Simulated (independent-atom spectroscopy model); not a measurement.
# Angle-resolved photoemission from 5 nm C on GaAs

Model calculation of the angle-resolved photoelectron peak ratio of a uniform film on a substrate, with effective attenuation lengths from TPP-2M inelastic mean free paths (nominal band gaps) corrected for elastic scattering by the single-scattering albedo, Dirac-Hartree-Slater cross sections, magic-angle geometry in the dipole approximation. Angles are from the surface normal. Film C (2.14 g/cm³) on GaAs (5.32 g/cm³), photon energy 9251.7 eV, peaks C 1s (film) and As 2s (substrate).

Attenuation lengths: 16.0 nm for the film peak in the film, 14.1 nm for the substrate peak in the film and 11.0 nm in the substrate.

The ratio is R = R∞·[1 − exp(−d/(L_f cos θ))]/exp(−d/(L_s cos θ)), with L_f and L_s the first two lengths and R∞ = 0.1359 the ratio of the bulk signals, which holds the third.

| emission angle (°) | film/substrate ratio |
| --- | --- |
| 0 | 0.0519 |
| 10 | 0.0529 |
| 20 | 0.0560 |
| 30 | 0.0619 |
| 40 | 0.0723 |
| 45 | 0.0801 |
| 50 | 0.0908 |
| 55 | 0.106 |
